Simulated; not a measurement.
A run. Input:

Input:
```yaml
crystal:
  lattice:
    - [4.194509526, 0.0, 0.0]
    - [0.0, 4.194509526, 0.0]
    - [0.0, 0.0, 2.6782234496]
  atoms:
    - { symbol: Si, position: [0.5, 0.5, 0.5] }
    - { symbol: Si, position: [0.0, 0.0, 0.0] }
    - { symbol: O, position: [0.6939456215, 0.6939456215, 0.0] }
    - { symbol: O, position: [0.3060543785, 0.3060543785, 0.0] }
    - { symbol: O, position: [0.8060543785, 0.1939456215, 0.5] }
    - { symbol: O, position: [0.1939456215, 0.8060543785, 0.5] }
kpoints:
  mp_grid: { grid: [7, 7, 10] }
  band_path:
    path:
      - [[0.0, 0.0, 0.0], [0.0, 0.5, 0.0], [0.5, 0.5, 0.0], [0.0, 0.0, 0.0], [0.0, 0.0, 0.5], [0.0, 0.5, 0.5], [0.5, 0.5, 0.5], [0.0, 0.0, 0.5]]  # Γ-X-M-Γ-Z-R-A-Z
      - [[0.0, 0.5, 0.0], [0.0, 0.5, 0.5]]  # X-R
      - [[0.5, 0.5, 0.0], [0.5, 0.5, 0.5]]  # M-A
      - [VBM, CBM]
    npoints: 12
basis: { xc_grid: 2 }
hamiltonian:
  xc: pbesol
  pseudopotentials: { paw: { folder: ./paw }, kind: paw }
scf:
  n_extra_bands: 12
  convergence: { dr2_threshold: 0.0000000001 }
  occupations: { method: fixed }
checkpoint: { write: static.run }
output:
  forces: true
  stress: true
  eigenvalues: true
  cutoff_correction: 700 eV
  dos:
    e_range: [-15.0, 12.0]
    de: 0.05
    nscf_kmesh: { grid: [10, 10, 16] }
    projected: { site_lists: { cell: [O, Si] } }
```

Output (shortened):

```
Pseudopotential: Si, paw, valence charge 4
Pseudopotential: O, paw, valence charge 6
Functional definition: PBEsol
Crystal: 6 atoms, lattice volume = 47.120 Å³
Basis set: ecut = 420 eV, 917 PW (Γ), exchange–correlation on 60×60×36 points (8 copies of the dense FFT grid, shifted against one another)
Bands: 28, of which v1, the nominal top of the filled ones, is band 16 counted from 1 (15 counted from 0)
Symmetry: 16 space group operations
Space group: P42/mnm (ITA 136), of the structure as read, at distance tolerance 3.6e-5 Å
k-points: 60 of 490
SCF iter   1: F=—  HF=-3494.720399 eV  |F-HF|=—  |Δ(HF+E_count)|=         —  Δρ=1.34e-1  dr2=6.87e0  ethr=3.10e-3  ⟨swp⟩=4.4  Hψ=6986  notcnv=0  defer=590
preconditioner: auto → none
SCF iter   2: F=—  HF=-3492.968828 eV  |F-HF|=—  |Δ(HF+E_count)|=    1.75e0  Δρ=6.23e-2  dr2=6.62e-1  ethr=3.10e-3  ⟨swp⟩=3.0  Hψ=3555  notcnv=0  defer=555
SCF iter   3: F=—  HF=-3492.829111 eV  |F-HF|=—  |Δ(HF+E_count)|=   1.40e-1  Δρ=2.25e-2  dr2=8.53e-2  ethr=2.07e-3  ⟨swp⟩=2.3  Hψ=2489  notcnv=0  defer=596
SCF iter   4: F=—  HF=-3492.844382 eV  |F-HF|=—  |Δ(HF+E_count)|=   1.53e-2  Δρ=1.94e-3  dr2=6.95e-4  ethr=2.66e-4  ⟨swp⟩=2.0  Hψ=1695  notcnv=0  defer=600
SCF iter   5: F=—  HF=-3492.844728 eV  |F-HF|=—  |Δ(HF+E_count)|=   3.46e-4  Δρ=1.98e-4  dr2=7.12e-6  ethr=2.17e-6  ⟨swp⟩=2.0  Hψ=2121  notcnv=0  defer=600
SCF iter   6: F=—  HF=-3492.844636 eV  |F-HF|=—  |Δ(HF+E_count)|=   9.20e-5  Δρ=3.14e-5  dr2=2.62e-7  ethr=2.23e-8  ⟨swp⟩=2.0  Hψ=2219  notcnv=0  defer=416
SCF iter   7: F=—  HF=-3492.844636 eV  |F-HF|=—  |Δ(HF+E_count)|=   6.57e-8  Δρ=4.05e-6  dr2=3.82e-9  ethr=8.20e-10  ⟨swp⟩=2.3  Hψ=2179  notcnv=0  defer=415
SCF iter   8: F=-3492.844636 eV  HF=-3492.844636 eV  |F-HF|=5.00e-12  |Δ(HF+E_count)|=  7.76e-10  Δρ=4.58e-7  dr2=4.76e-11  ethr=1.00e-12  ⟨swp⟩=10.6  Hψ=12129  notcnv=0
SCF 1 converged in 8 iterations: F = -3492.844636 eV  dr2 = 4.76e-11
NSCF: frozen V_eff on 40 k-points
NSCF: frozen V_eff on 40 k-points
NSCF: frozen V_eff on 38 k-points
NSCF: frozen V_eff on 6 k-points
NSCF: frozen V_eff on 5 k-points
NSCF: frozen V_eff on 5 k-points
NSCF: frozen V_eff on 5 k-points
NSCF: frozen V_eff on 5 k-points
NSCF: frozen V_eff on 124 k-points
NSCF: frozen V_eff on 189 k-points
SCF converged after 8 iterations
Free energy (F): -3492.844636 eV
Harris-Foulkes:  -3492.844636 eV  (|F-HF|=5.00e-12)
Internal energy: -3492.844636 eV  (E = F + TS)
E sigma→0 (E₀):  -3492.844636 eV
Estimated correction to a cutoff of 700 eV: -0.018210 eV
Fermi energy:    10.275743 eV
--- Per-component energies (eV) ---
  E_band       = 57.530725
  E_kinetic    = 783.708383
  E_local      = -1206.389261  (includes V_loc(G=0)·N_el)
  E_nonlocal   = 251.268809
  E_hartree    = 438.873264
  E_xc         = -400.681077
  E_vxc        = -467.190313  (∫ρ·V_xc dr)
  E_paw        = -1627.291279  (= ΣΔE_a)
  E_vpaw       = -181.616695  (= ΣTr[D̂ρ^β])
  E_aug_tail   = 0.003182  (compensation charges beyond the density's cutoff)
  E_ewald      = -1732.540929
  E_core_change = 0.204273  (= ΣΔE_core)
  E_smearing   =  0.000000  (= −TS)
  E_closure    =  0.000000  (closes the sum)
  Σ components = -3492.844636   (vs F -3492.844636, Δ=0.00e0)
  [band-id]    e_kinetic+e_local+e_nonlocal+2·e_hartree+e_vxc+e_vpaw+e_augmentation_tail = 57.530633   (vs E_band 57.530725, Δ=-9.14e-5)
--- Forces (eV/Å), atoms counted from 1 ---
  atom   1  Si     0.00000000     0.00000000     0.00000000
  atom   2  Si     0.00000000     0.00000000     0.00000000
  atom   3  O      0.00007281     0.00007281     0.00000000
  atom   4  O     -0.00007281    -0.00007281     0.00000000
  atom   5  O     -0.00007281     0.00007281     0.00000000
  atom   6  O      0.00007281    -0.00007281     0.00000000
  max |Σ_I F_I| component: 1.73e-18 eV/Å
--- Stress (GPa, compression-positive) ---
        0.001047       0.000000       0.000000
        0.000000       0.001047       0.000000
        0.000000       0.000000       0.002441
  P = ⅓ Tr σ = 0.0015 GPa (0.015 kbar)
--- Band table (eV; the first three rows and the last of 60) ---
  k-point 0: bands = ["-12.1556", "-8.5365", "-8.5365", "-8.2921", "-0.5847", "3.8528", "3.8528", "4.0219", "4.8833", "5.1929", "7.1590", "7.1590", "7.7562", "9.3931", "9.3931", "10.2757", "15.6381", "16.7785", "18.5379", "18.5379", "21.1330", "21.7257", …
  k-point 1: bands = ["-12.0232", "-8.4676", "-8.4676", "-8.2765", "-0.5343", "3.9650", "3.9650", "4.1676", "4.5016", "5.0065", "6.6969", "6.6969", "7.2650", "9.2981", "9.2981", "10.1553", "16.1396", "17.5018", "19.1255", "19.1255", "20.5514", "22.3574", …
  k-point 2: bands = ["-11.6363", "-8.2792", "-8.2792", "-8.2748", "-0.4128", "3.7634", "4.2883", "4.2883", "4.3309", "4.5968", "5.6383", "5.6383", "6.3091", "8.9944", "8.9944", "9.7768", "17.1305", "19.1428", "20.1195", "20.5190", "20.5190", "23.2182", …
  k-point 59: bands = ["-9.1496", "-9.1310", "-7.9695", "-7.9374", "-0.4621", "-0.3468", "2.1445", "2.1871", "4.8790", "5.6883", "5.7956", "6.5348", "8.3687", "8.4225", "8.6492", "8.7762", "17.3254", "17.3472", "21.0370", "21.1191", "21.7045", "21.8544", …
```

Cost: around 14 core-seconds (rough) on shared cores.

Space group P4_2/mnm (rutile). This is a known high-pressure phase of the composition, computed here at zero pressure and temperature. Symmetry was held in the PBEsol relaxation; its stability against distortions is not shown here.

Potentials: the earlier of the program's two PAW sets. The files were generated under PBE; for other functionals the program regenerates the frozen cores, and for LDA and PBEsol the local potential too.

The program is a plane-wave DFT code.
